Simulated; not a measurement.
Pd:
```yaml
crystal:
  lattice:
    - [2.66540, 0.00000, 0.00000]
    - [-1.33270, 2.30830, 0.00000]
    - [0.00000, 0.00000, 31.00000]
  atoms:
    - { symbol: Pd, position: [0.33333, 0.66667, 0.46246] }
    - { symbol: Pd, position: [0.66667, 0.33333, 0.53754] }
```
The run is spin-polarised; the spins on both Pd atoms are parallel (ferromagnetic).
Free-standing layer in the xy plane with vacuum along z and no interaction between images.

Relaxed with r²SCAN+D4.

Problem. All from r²SCAN+D4 in a plane-wave PAW code, unless another level is named. Give the electronic character.

Solution. metallic.

Problem. And the work function?

Solution. 5.24 eV.

Space group P-3m1 (a bilayer of close-packed Pd sheets). The layer was typed in or built on a layer type; whether it exists free-standing was not checked. Symmetry was held in the r²SCAN+D4 relaxation; whether a distortion lowers the energy is not shown. The final state is ferromagnetic, the only order run, not a proven ground state. Other orbital occupations within this spin state were not tried. The pairwise dispersion correction was not fitted to metals.

Potentials: the later of the program's two PAW sets.
